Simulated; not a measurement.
An unnamed-code run. Input:

Unnamed-code input:
```yaml
crystal:
  lattice:
    - [3.4733532207, 0.0, 0.0]
    - [-1.7366766103, 3.0080121254, 0.0]
    - [0.0, 0.0, 13.7733411033]
  atoms:
    - { symbol: Te, position: [0.3333333333, 0.6666666667, 0.6196039492] }
    - { symbol: Te, position: [0.6666666667, 0.3333333333, 0.3803960508] }
    - { symbol: Te, position: [0.6666666667, 0.3333333333, 0.1196039492] }
    - { symbol: Te, position: [0.3333333333, 0.6666666667, 0.8803960508] }
    - { symbol: Mo, position: [0.3333333333, 0.6666666667, 0.25] }
    - { symbol: Mo, position: [0.6666666667, 0.3333333333, 0.75] }
kpoints:
  mp_grid: { grid: [9, 9, 2] }
basis: { xc_grid: 2 }
hamiltonian:
  xc: lda
  pseudopotentials: { paw: { folder: ./paw }, kind: paw }
scf:
  occupations: { method: gaussian, width: 0.01 }
relax:
  f_tol: 0.002
  max_steps: 60
  cell: { stress_tol: 0.008 }
output: { eigenvalues: true }
```

Output (shortened):

```
Relaxation: its limit of steps is 60 (relax.max_steps)
Pseudopotentials: kind: paw
Pseudopotential: Te, paw, valence charge 16
Pseudopotential: Mo, paw, valence charge 14
Functional definition: SPW92
Crystal: 6 atoms, lattice volume = 143.902 Å³
Basis set: ecut = 420 eV, 2813 PW (Γ), exchange–correlation on 48×48×192 points (8 copies of the dense FFT grid, shifted against one another)
Bands: 56, of which v1, the nominal top of the filled ones, is band 46 counted from 1 (45 counted from 0)
Symmetry: 24 space group operations
Space group: P63/mmc (ITA 194), of the structure as read, at distance tolerance 5.2e-5 Å
k-points: 24 of 162
PAW frozen core: Te, regenerated for the run's functional, and the local potential with it
PAW frozen core: Mo, regenerated for the run's functional, and the local potential with it
Initial density: superposition of atomic densities (chi_scale 0.1, normalization cell, long waves kept (reshape's long-wave potential 0.01 eV rms))
Initial wavefunctions: pseudopotential atomic-orbital guess
Eigensolver: davidson
Functional: x = slater, c = lda
all-band conjugate gradients solve this SCF's bands
SCF 1 converged in 9 iterations: F = -36996.607892 eV  dr2 = 3.29e-9
relax step   1: F+E_penalty+E_count = -36996.60789221 eV  Δ(F+E_penalty+E_count) = +0.000e0 eV  max|allowed force component| = 2.067e-3 eV/Å  Δτ_max = 0.0000 Å  P = -0.013 GPa  Ω = 143.902 Å³  (9 SCF iters, dr2 threshold 1.00e-7 eV, accepted)
density extrapolation: transplant  |δρ|_rms = 2.993e-2 e/Å³  SAD shift = 2.975e-3 e/Å³
Crystal: 6 atoms, lattice volume = 143.902 Å³
Initial density: handed on by an earlier stage of this run
Initial wavefunctions: those handed on with the density
SCF 2 converged in 6 iterations: F = -36996.607889 eV  dr2 = 2.76e-10
relax step   2: F+E_penalty+E_count = -36996.60788914 eV  Δ(F+E_penalty+E_count) = +3.061e-6 eV  max|allowed force component| = 5.336e-3 eV/Å  Δτ_max = 0.0010 Å  P = +0.036 GPa  Ω = 143.902 Å³  energy of the carried Pulay correction = +2.259e-7 eV  (6 SCF …
density extrapolation: transplant  |δρ|_rms = 2.994e-2 e/Å³  SAD shift = 1.781e-3 e/Å³
Crystal: 6 atoms, lattice volume = 143.909 Å³
SCF 3 converged in 8 iterations: F = -36996.607894 eV  dr2 = 2.44e-13
relax step   3: F+E_penalty+E_count = -36996.60789372 eV  Δ(F+E_penalty+E_count) = -1.514e-6 eV  max|allowed force component| = 1.648e-4 eV/Å  Δτ_max = 0.0004 Å  P = +0.001 GPa  Ω = 143.909 Å³  energy of the carried Pulay correction = -1.899e-6 eV  (8 SCF iters, accepted)
Crystal: 6 atoms, lattice volume = 143.909 Å³
Initial wavefunctions: pseudopotential atomic-orbital guess (no wavefunctions were taken with the density)
SCF 4 converged in 5 iterations: F = -36996.607901 eV  dr2 = 6.13e-13
relax step   4: F+E_penalty+E_count = -36996.60790054 eV  Δ(F+E_penalty+E_count) = -6.821e-6 eV  max|allowed force component| = 1.652e-4 eV/Å  Δτ_max = 0.0000 Å  P = +0.001 GPa  Ω = 143.909 Å³  stress off target by 3.46e-3 GPa  SCF on the basis re-selected at …
SCF converged after 5 iterations
Stability not checked: this state was not tested for a lower state beside it, because too few of the mixer's solves of this state at the end of the SCF gave a …
Free energy (F): -36996.607901 eV
Harris-Foulkes:  -36996.607901 eV  (|F-HF|=0.00e0)
Internal energy: -36996.607901 eV  (E = F + TS)
E sigma→0 (E₀):  -36996.607901 eV
Fermi energy:    13.218753 eV
--- Per-component energies (eV) ---
  E_band       = -1106.889188
  E_kinetic    = 1546.557534
  E_local      = -8579.046840  (includes V_loc(G=0)·N_el)
  E_nonlocal   = 598.221221
  E_hartree    = 4053.463933
  E_xc         = -841.328420
  E_vxc        = -852.871042  (∫ρ·V_xc dr)
  E_paw        = -24279.375691  (= ΣΔE_a)
  E_vpaw       = -1926.678274  (= ΣTr[D̂ρ^β])
  E_aug_tail   = 0.000393  (compensation charges beyond the density's cutoff)
  E_ewald      = -9498.760231
  E_core_change = 3.660200  (= ΣΔE_core)
  E_smearing   =  0.000000  (= −TS)
  E_closure    = 0.000000  (closes the sum)
  Σ components = -36996.607901   (vs F -36996.607901, Δ=0.00e0)
--- Forces (eV/Å), atoms counted from 1 ---
  atom   1  Te     0.00000000     0.00000000     0.00016524
  atom   2  Te     0.00000000     0.00000000    -0.00016524
  atom   3  Te     0.00000000     0.00000000     0.00016524
  atom   4  Te     0.00000000     0.00000000    -0.00016524
  atom   5  Mo     0.00000000     0.00000000     0.00000000
  atom   6  Mo     0.00000000     0.00000000     0.00000000
  max |Σ_I F_I| component: 1.39e-17 eV/Å
--- Stress (GPa, compression-positive) ---
       -0.000534       0.000000       0.000000
        0.000000      -0.000534       0.000000
        0.000000       0.000000       0.003459
  P = ⅓ Tr σ = 0.0008 GPa (0.008 kbar)
  The stress holds the Pulay correction. Without it, at fixed plane waves, as pw.x and ABINIT print it: P = -0.0460 GPa
  The stress includes an estimate of the error left by incomplete SCF convergence (largest component  0.0000 GPa; it does not cover the PAW one-centre terms).
--- Band table (eV; the first three rows and the last of 24) ---
  k-point 0: bands = ["-47.7947", "-47.7947", "-23.7543", "-23.7543", "-23.7538", "-23.7538", "-23.7400", "-23.7400", "-23.7397", "-23.7397", "-23.6889", "-23.6889", "-23.6867", "-23.6867", "-23.6773", "-23.6773", "-23.6753", "-23.6753", "-23.6700", …
  k-point 1: bands = ["-47.7947", "-47.7947", "-23.7541", "-23.7541", "-23.7541", "-23.7541", "-23.7398", "-23.7398", "-23.7398", "-23.7398", "-23.6879", "-23.6879", "-23.6879", "-23.6879", "-23.6762", "-23.6762", "-23.6762", "-23.6762", "-23.6692", …
  k-point 2: bands = ["-47.7934", "-47.7934", "-23.7529", "-23.7524", "-23.7512", "-23.7507", "-23.7426", "-23.7422", "-23.7371", "-23.7368", "-23.6900", "-23.6896", "-23.6878", "-23.6877", "-23.6812", "-23.6793", "-23.6776", "-23.6755", "-23.6684", …
  k-point 23: bands = ["-47.7820", "-47.7820", "-23.7637", "-23.7637", "-23.7361", "-23.7361", "-23.7258", "-23.7258", "-23.7253", "-23.7253", "-23.7087", "-23.7087", "-23.6949", "-23.6949", "-23.6831", "-23.6831", "-23.6827", "-23.6827", "-23.6610", …
  band table: 56 of 56 bands, residual norms ≤ 1.0e-3 eV
--- Relaxed structure (3 steps of the walk, 2 accepted, 1 SCFs on fresh bases) ---
  F+E_penalty+E_count = -36996.60790054 eV   max|allowed force component| = 1.652e-4 eV/Å   (the final SCF, on the basis selected at the relaxed cell)
to start a new deck from the relaxed geometry:
  cell:  # Å, volume = 143.9088 Å³
    - [3.4730355972332227, -2.8864961739337426e-11, 0.0]
    - [-1.7365177985916138, 3.007737055466063, 0.0]
    - [0.0, 0.0, 13.776482437095645]
  atoms:
    - { symbol: Te, position: [0.33333333333333337, 0.6666666666666666, 0.6196317911789234] }
    - { symbol: Te, position: [0.6666666666666667, 0.3333333333333333, 0.3803682088210766] }
    - { symbol: Te, position: [0.6666666666666667, 0.3333333333333333, 0.11963179117892346] }
    - { symbol: Te, position: [0.33333333333333337, 0.6666666666666666, 0.8803682088210766] }
    - { symbol: Mo, position: [0.33333333333333337, 0.6666666666666666, 0.25000000000000006] }
    - { symbol: Mo, position: [0.6666666666666667, 0.3333333333333333, 0.7500000000000001] }
```

Cost: roughly 16 core-seconds on shared cores.

Space group P6_3/mmc. Symmetry was held in the LDA relaxation. The run is not spin-polarised. A crystal of weakly bound layers computed without a dispersion correction: the cell and the soft elastic constants depend strongly on that. Scalar-relativistic: spin–orbit coupling is off unless named, which matters more the heavier the elements.

Potentials: the earlier of the program's two PAW sets. The files were generated under PBE; for other functionals the program regenerates the frozen cores, and for LDA and PBEsol the local potential too.

The unnamed code is a plane-wave DFT program.
